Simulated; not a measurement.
Q: Each is relaxed and computed with r²SCAN in a plane-wave PAW code. Which is the only metal?
A. SiGe, wurtzite
B. HfSiO4, I4_1/amd (O on 16h, Si on 4b, Hf on 4a)
C. SiO2, P4_12_12 (Si on 4a, O on 8b)
D. Fe2Si, P4/mmm (Fe on 2g, Fe on 1b, Fe on 1c, Si on 2h)

A: D, Fe2Si, P4/mmm (Fe on 2g, Fe on 1b, Fe on 1c, Si on 2h). Fe2Si: metal; HfSiO4: gap 6.00 eV (indirect); SiO2: gap 6.35 eV (direct); SiGe: gap 0.66 eV (indirect). Spin orders computed, not proven ground states: Fe2Si, P4/mmm (Fe on 2g, Fe on 1b, Fe on 1c, Si on 2h) ferrimagnetic. Standing as an ambient phase not checked: Fe2Si, P4/mmm (Fe on 2g, Fe on 1b, Fe on 1c, Si on 2h); SiGe, wurtzite. All cells were relaxed under the symmetry of their starts (and spin orders); stability against distortions was not tested throughout. Rows with no word on spin ran without spin polarisation. Scalar-relativistic: spin–orbit coupling is off unless named, which matters more the heavier the elements.

Potentials: the later of the program's two PAW sets.
